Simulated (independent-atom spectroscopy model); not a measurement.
Line intensities are computed for a thin foil, without absorption or detector efficiency. Only a fixed set of main lines is modelled (Kα, Kβ; from Sc Lℓ, Lη, Lα, Lβ1-4,6,15, Lγ1-3; from Gd Mα and Mβ, which are rough), and Siegbahn partners within 80 eV are merged at their weighted mean. Lines under 0.5 % are left out. Conditions: 200 keV beam, spectrum up to 20 keV.

Task: Which composition gives this spectrum?

```csv
energy (keV),relative intensity
0.678,3.9
0.693,1.0
0.743,1.8
0.776,44.5
0.791,12.7
0.851,24.5
0.866,2.5
0.868,6.7
0.940,1.3
2.307,100.0
2.464,6.2
6.925,53.6
7.472,26.2
7.649,7.2
8.265,3.6
```

In this model the signal per atom, relative to the largest, is 1.00 for the peak at 6.925, 0.978 for the peak at 7.472, 0.933 for the peak at 2.307.

A. CoNi₂S₄
B. CoNiS₄
C. CoNi₅S₈
D. Co₂NiS₄

Result: D. Assignments: 0.678 Co Lℓ, 0.693 Co Lη, 0.743 Ni Lℓ, 0.776 Co Lα1,2, 0.791 Co Lβ1, 0.851 Ni Lα1,2, 0.866 Co Lβ3,4, 0.868 Ni Lβ1, 0.940 Ni Lβ3,4, 2.307 S Kα1,2, 2.464 S Kβ1,3, 6.925 Co Kα1,2, 7.472 Ni Kα1,2, 7.649 Co Kβ1,3, 8.265 Ni Kβ1,3. Intensity over signal per atom gives Co 53.6/1.00 ≈ 54, Ni 26.2/0.978 ≈ 27, S 100.0/0.933 ≈ 110, in the ratio 2 : 1 : 4.
